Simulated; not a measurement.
A starting guess for C:

```
CELL_PARAMETERS angstrom
      4.79201     0.00000     0.00000
      0.00000     4.79201     0.00000
      0.00000     0.00000     4.79201
ATOMIC_POSITIONS crystal
  C  0.00000 0.00000 0.00000
  C  0.50000 0.50000 0.50000
  C  0.17711 0.17711 0.17711
  C  0.32289 0.32289 0.32289
  C  0.17711 0.82289 0.82289
  C  0.32289 0.67711 0.67711
  C  0.82289 0.17711 0.82289
  C  0.67711 0.32289 0.67711
  C  0.82289 0.82289 0.17711
  C  0.67711 0.67711 0.32289
```

Task: What pressure and largest force component does PBE in a plane-wave PAW code find here?

Result: 4.0 GPa and 0.46 eV/Å.

Task: Cell and atoms are relaxed under the start's symmetry. What changes?

Result: The volume grows by 2.8 % and the energy changes by -6 meV/atom; space group Pn-3m. Structure at the end of this first relaxation, on a coarse k-mesh:
```
CELL_PARAMETERS angstrom
      4.83609     0.00000     0.00000
      0.00000     4.83609     0.00000
      0.00000     0.00000     4.83609
ATOMIC_POSITIONS crystal
  C  0.00000 0.00000 0.00000
  C  0.50000 0.50000 0.50000
  C  0.17783 0.17783 0.17783
  C  0.32217 0.32217 0.32217
  C  0.17783 0.82217 0.82217
  C  0.32217 0.67783 0.67783
  C  0.82217 0.17783 0.82217
  C  0.67783 0.32217 0.67783
  C  0.82217 0.82217 0.17783
  C  0.67783 0.67783 0.32217
```

The start of the workflow was typed in or built on a structure type; neither database checked (COD, Materials Project) lists it. It is not the phase usual at ambient conditions (space group No. 194, 227). The cell was relaxed with PBE under the symmetry of its start; its stability against distortions is not shown here.

Potentials: the earlier of the program's two PAW sets.
